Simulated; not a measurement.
YN:
Space group Fm-3m (No. 225); a = 4.906 Å, b = 4.906 Å, c = 4.906 Å, α = 90.00°, β = 90.00°, γ = 90.00°

```csv
atom,site,symmetry,x,y,z
Y,4b,m-3m,0.5000,0.5000,0.5000
N,4a,m-3m,0.0000,0.0000,0.0000
```
(The calculation used a cell of 2 atoms; values per cell refer to that cell.)

Relaxed with PBE.

Problem. Decompose the optical modes at the zone centre into irreducible representations, and say which are infrared and Raman allowed.

Solution. Point group m-3m: Γ_opt = T1u. Infrared: T1u. Raman: none.

Problem. Assign frequencies (DFPT, PBE in a plane-wave PAW code; without the LO–TO term).

Solution. T1u 160 cm⁻¹.

The cell was relaxed with PBE under the symmetry of its start; phonons on a q-mesh show no instability. The run is not spin-polarised.

Potentials: the later of the program's two PAW sets.
